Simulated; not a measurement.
**Layers for a solidly mounted resonator**

An acoustic mirror alternates quarter-wave layers of high and low impedance; the larger the ratio, the fewer layers.

The yardstick is bcc W. Each row is paired with the reference. Frequency 6 GHz, 4 pairs, polycrystalline averages.

Where the numbers come from: density: PBEsol, relaxed cell; longitudinal speed: PBEsol, elastic tensor, Hill average.

Model: Z = ρ v_l; layer = v_l/4f; ratio = larger Z over smaller Z; isolation ≈ 20 × 4 × log₁₀(ratio), up to a constant set by the substrate.

| crystal | density (g/cm³) | v_l (km/s) | impedance (MRayl) | quarter wave (nm) | impedance ratio | isolation (dB) |
|---|---|---|---|---|---|---|
| Be2B (Fm-3m, cF12) | 2.03 | 12.20 | 24.77 | 508 | 4.107 | 49 |
| Mg2Sn (Fm-3m) | 3.62 | 4.71 | 17.05 | 196 | 5.966 | 62 |
| CoSi2 (Fm-3m) | 5.10 | 7.58 | 38.66 | 316 | 2.631 | 34 |
| bcc W, reference | 19.45 | 5.23 | 101.72 | 218 | 1.000 | 0 |
| Mg2Si (Fm-3m) | 2.01 | 7.67 | 15.42 | 320 | 6.597 | 66 |
| AuAl2 (Fm-3m) | 7.70 | 4.69 | 36.11 | 195 | 2.817 | 36 |
| PtAl2 (Fm-3m) | 8.07 | 4.91 | 39.62 | 205 | 2.567 | 33 |
| BeO (wurtzite) | 3.02 | 11.84 | 35.76 | 493 | 2.845 | 36 |
| PtIn2 (Fm-3m, cF12) | 10.89 | 3.69 | 40.18 | 154 | 2.532 | 32 |
| hcp Be | 1.91 | 13.32 | 25.44 | 555 | 3.998 | 48 |

Runs started from generated or typed cells of the structure named: Mg2Sn; CoSi2; bcc W; Mg2Si; hcp Be. Not checked to be the ambient phase: Be2B (Fm-3m, cF12); PtIn2 (Fm-3m, cF12). Run without spin polarisation: CoSi2. Spin–orbit coupling is left out unless named.

For Be2B (Fm-3m, cF12), step by step:

- Z = 2.03 × 12.20 = 24.77 MRayl
- quarter wave: 12.20 km/s/(4 × 6 GHz) = 508 nm
- impedance ratio: larger of 24.77/101.72 and its inverse = 4.107
- isolation: 20 × 4 × log₁₀(4.107) = 49 dB

For bcc W, step by step:

Z = 19.45 × 5.23 = 101.72 MRayl; quarter wave: 5.23 km/s/(4 × 6 GHz) = 218 nm.

In order of impedance ratio, highest first: Mg2Si (6.597 ± 0.21), Mg2Sn (5.966 ± 0.19), Be2B (Fm-3m, cF12) (4.107 ± 0.13) ≈ hcp Be (3.998 ± 0.13), BeO (2.845 ± 0.090) ≈ AuAl2 (2.817 ± 0.089), CoSi2 (2.631 ± 0.083) ≈ PtAl2 (2.567 ± 0.081) ≈ PtIn2 (Fm-3m, cF12) (2.532 ± 0.080). The ± follows from allowances picked for this note (density 1 %, longitudinal speed 3 %), carried to first order and added in quadrature, each row's own inputs moving alone; ≈ joins neighbours closer than their two ± added in quadrature.

Sputtered films are textured or amorphous and softer than these crystals; shear waves need a mirror of their own. Where several phases of a formula are at hand, those over 0.1 eV/atom above the lowest were not drawn (by r²SCAN where it compared them, else by the largest value; a layered or molecular lowest phase counts only with a dispersion term); other phases could lie lower still. Rows are a sample by related chemistry or structure, familiar materials first, kept where one row at least reaches a ratio of 2.5. Limits of the draw: impedance over 8 MRayl; for moduli and speeds, an anisotropy index under 2.5, no layered crystals; no unfamiliar magnets, and cubic perovskites only if shown or known to be stable. As a rule kept out of such tables: 4f compounds, open-shell compounds run without a Hubbard term, cells found unstable in the tests at hand, cells close to a higher symmetry, and runs set to a pressure or over 12 % in volume from the crystal's fullest run.
